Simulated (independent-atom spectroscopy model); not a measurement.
**X-ray reflectivity of GaP / MgO / Al₂O₃**

Simulated: specular X-ray reflectivity by Parratt recursion with Névot-Croce roughness and Henke factors; no beam divergence or background; θ is the grazing angle of incidence, not 2θ. Photon energy 8047.8 eV; layers from the top.

```
layer  density (g/cm³)  thickness (nm)  roughness of its top (nm)
  GaP             3.56            4.29                       0.24
  MgO             3.31            38.4                       0.39
Al₂O₃             3.95       substrate                       0.34
```

(θ (°), log₁₀ R): (0.070, -0.01), (0.090, -0.01), (0.110, -0.01), (0.130, -0.01), (0.150, -0.01), (0.170, -0.02), (0.190, -0.02), (0.210, -0.02), (0.230, -0.03), (0.250, -0.04), (0.270, -0.19), (0.290, -0.38), (0.310, -1.50), (0.330, -1.04), (0.350, -1.34), (0.370, -1.87), (0.390, -1.66), (0.410, -1.64), (0.430, -1.96), (0.450, -2.29), (0.470, -2.11), (0.490, -2.05), (0.510, -2.26), (0.530, -2.60), (0.550, -2.54), (0.570, -2.39), (0.590, -2.46), (0.610, -2.73), (0.630, -2.91), (0.650, -2.75), (0.670, -2.67), (0.690, -2.80), (0.710, -3.06), (0.730, -3.12), (0.750, -2.96), (0.770, -2.92), (0.790, -3.06), (0.810, -3.30), (0.830, -3.31), (0.850, -3.16), (0.870, -3.14), (0.890, -3.29), (0.910, -3.51), (0.930, -3.50), (0.950, -3.36), (0.970, -3.34), (0.990, -3.48), (1.010, -3.70), (1.030, -3.69), (1.050, -3.55), (1.070, -3.53), (1.090, -3.67), (1.110, -3.88), (1.130, -3.88), (1.150, -3.74), (1.170, -3.72), (1.190, -3.85), (1.210, -4.06), (1.230, -4.08), (1.250, -3.93)

The reflectivity stays below one half from 0.29° on. Away from its ends the grid shows 11 minima deeper than 0.02 in log₁₀ R, and log₁₀ R is -3.9 at 1.25°.
